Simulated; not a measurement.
Method: PBE+U (U_eff = 3 eV on X's open shell), scalar-relativistic; collinear spin; PAW, 420 eV, Γ-centred 8×8×6 mesh, 0.05 eV Gaussian smearing; PAW files: the program's generated set soft_2.

The calculation on XPb, where X is one element, gave:

```yaml
Space_group: Cmcm (No. 63)
Conventional_cell: a = 4.478 Å, b = 11.876 Å, c = 4.670 Å, α = 90.00°, β = 90.00°, γ = 90.00°
Volume: 31.05 Å³/atom
Band_gap: zero (metallic)
Density_of_states_at_the_Fermi_level: 0.47 states/(eV·atom)
Magnetic_state: ferromagnetic (the only order tried)
Site_spin_moments: X 0.99 μB
Spin_moment_of_the_cell: 2.19 μB
Bader_charges: X 1.12; Pb -1.12 e
f_electrons_orthogonalised_atomic_orbitals: X 1.33
```

Sites: X on 4c, Pb on 4c.

Question: Which element is X?
A. Bi
B. Ac
C. Pa
D. At

Answer: C. X is Pa, so the compound is PaPb.

The structure was built from a prototype; whether the compound forms in it isn't claimed.

With a Hubbard U or exact exchange the result depends on the state in which the open shell ends, and a lower one can't be excluded. Scalar-relativistic only: spin–orbit splittings of the heavy atoms' levels are missing. Site moments are of spin, integrated over atomic spheres. Outside insulating oxides and halides a U of this size tends to overlocalise the f electrons and swell the cell by several per cent or more; the magnetism that it makes in a metal isn't a prediction either. The moments were started parallel, and the real magnetic order may be another.

Time and hardware: the run behind this (4 atoms in its input, 2 SCF iterations) took 2.8 min of wall time on 2 threads (processor not recorded). The program was a development build.
